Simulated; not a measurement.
Fields on a plane of hypothetical Ir (diamond)

```yaml
crystal:
  lattice:
    - [0.00000, 2.75308, 2.75308]
    - [2.75308, 0.00000, 2.75308]
    - [2.75308, 2.75308, 0.00000]
  atoms:
    - { symbol: Ir, position: [0.75000, 0.75000, 0.75000] }
    - { symbol: Ir, position: [0.50000, 0.50000, 0.50000] }
```

The slice is a {100} plane (indices of the conventional cell) through the point (0.500, 0.500, 0.500) (fractional), spanned by u = [100] and v = [0 1 -1] in vectors of this cell: u (3.89 Å) and v (3.89 Å, at 90° to u). It covers one period; positions are fractions (u, v).

Atoms on it: Ir at (0.00, 0.00).

Computed with PBEsol (plane waves to 420 eV, PAW, scalar-relativistic). k mesh 15×15×15. Near the nuclei the fields are pseudised (PAW); where an atom keeps semicore shells as valence, they peak there. Ir is run without spin polarisation. Ir was placed on the diamond prototype; in this space group it isn't among the measured cells at hand, so it is a hypothetical phase, unless it forms under other conditions; the measured ambient cells at hand have space group No. 225. Ir was relaxed with its symmetry unable to fall. Spin-orbit coupling is left out, though Ir is heavy.

```
v \ u  0.00  0.12  0.25  0.38  0.50  0.62  0.75  0.88
-----  ----  ----  ----  ----  ----  ----  ----  ----
0.88      x  0.63  0.31  0.34  0.26  0.34  0.31  0.63
0.75   0.33  0.31  0.31  0.23  0.15  0.23  0.31  0.31
0.62   0.37  0.34  0.23  0.11  0.07  0.11  0.23  0.34
0.50   0.31  0.26  0.15  0.07  0.05  0.07  0.15  0.26
0.38   0.37  0.34  0.23  0.11  0.07  0.11  0.23  0.34
0.25   0.33  0.31  0.31  0.23  0.15  0.23  0.31  0.31
0.12      x  0.63  0.31  0.34  0.26  0.34  0.31  0.63
0.00      x     x  0.33  0.37  0.31  0.37  0.33     x
```

Values: electron localisation function (ELF). Points within 0.5 Å of a nucleus are blanked (x), as the pseudised field means little there.

```
|@@@@@%#*++==---------==++*#%@@@@|
|@@@@@%#*+==-----------==+*#%@@@@|
|@@@@%%#*+==-----------==+*#%%@@@|
|@@@%%#*+==----:::::----==+*#%%@@|
|%%%%#*++==---:::::::---==++*#%%%|
|####*++==---:::::::::---==++*###|
|****++==---:::::.:::::---==++***|
|++++===---:::.......:::---===+++|
|++====---:::.........:::---====+|
|====----:::...........:::----===|
|==-----:::....     ....:::-----=|
|------:::...         ...:::-----|
|-----:::....         ....:::----|
|----::::...           ...::::---|
|----::::...           ...::::---|
|----:::....           ....:::---|
|----::::...           ...::::---|
|----::::...           ...::::---|
|-----:::....         ....:::----|
|------:::...         ...:::-----|
|==-----:::....     ....:::-----=|
|====----:::...........:::----===|
|++====---:::.........:::---====+|
|++++===---:::.......:::---===+++|
|****++==---:::::.:::::---==++***|
|####*++==---:::::::::---==++*###|
|%%%%#*++==---:::::::---==++*#%%%|
|@@@%%#*+==----:::::----==+*#%%@@|
|@@@@%%#*+==-----------==+*#%%@@@|
|@@@@@%#*+==-----------==+*#%@@@@|
|@@@@@%#*++==---------==++*#%@@@@|
|@@@@@%#*++==---------==++*#%@@@@|
```
Scale: ten equal steps from -1.43 (start of ' ') to 0.96 (end of '@'), in the order ' .:-=+*#%@'. Values: log₁₀ of the valence density in e/Å³. The map has 32 points along u (one character each, u = 0 at the left) and 32 along v (v = 0 in the bottom row). The scale is logarithmic, as a density can span decades between atoms and voids.
